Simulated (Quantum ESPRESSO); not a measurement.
```
CELL_PARAMETERS angstrom
      3.86072     0.00000     0.00000
      0.00000     3.86072     0.00000
      0.00000     0.00000     5.64474
ATOMIC_POSITIONS crystal
  Mg 0.50000 0.50000 0.50000
  Zn 0.00000 0.00000 0.00000
  S  0.00000 0.50000 0.23736
  S  0.50000 0.00000 0.76264
```
The cell was made here from a computed Materials Project entry: strained by +2 % along the unique axis and by -1 % across it, atoms relaxed (PBE without dispersion, pw.x of a modified build of Quantum ESPRESSO, symmetry kept). The parent is MgZnS2 in P-4m2; whether this form has been observed was not checked. Stability against distortions was not tested.

A lattice sum over point charges, one formal value an element (Mg +2, Zn +2, S -2), with no Sternheimer factor, costs far less than a self-consistent run. Taken along the main axis of each site's self-consistent tensor, it gives:

```json
[
 {"site": "Mg (atom 1)", "V along that axis, point charges (a.u.)": "-0.010"},
 {"site": "Zn (atom 2)", "V along that axis, point charges (a.u.)": "0.004"},
 {"site": "S (atoms 3, 4)", "V along that axis, point charges (a.u.)": "-0.008"}
]
```

Question: How do the values of a PBE PAW density (pw.x of Quantum ESPRESSO, JTH datasets) with the all-electron reconstruction of Petrilli and co-workers compare?

Answer: 
```json
[
 {"site": "Mg", "Vzz, PAW (a.u.)": "-0.059", "PAW over point charges": "6.1"},
 {"site": "Zn", "Vzz, PAW (a.u.)": "0.030", "PAW over point charges": "6.8"},
 {"site": "S", "Vzz, PAW (a.u.)": "-0.484", "PAW over point charges": "57"}
]
```
  Cores are frozen. Against all-electron runs on small test molecules, this scheme's |Vzz| missed by +4 % on Zn, −3 % on S. Mg had no test against all-electron runs.
